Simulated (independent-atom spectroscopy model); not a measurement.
## NdNiSn: ion backscattering

Material: NdNiSn, density 8.362 g/cm³ (from a cell in the Crystallography Open Database). Simulated ion backscattering from a thin film (Rutherford cross sections with L'Ecuyer screening, mean atomic weights, no energy loss or resonances); ideal resolution, and atoms about as light as the ion give no peak.

Conditions: 1 MeV ⁴He ions, scattering angle 170°.

```tsv
energy (keV)	assignment	relative intensity	kinematic factor	cross section (b/sr)
763	Ni	21.9	0.7625	4.05
875	Sn	69.7	0.8747	12.9
896	Nd	100.0	0.8957	18.5
```
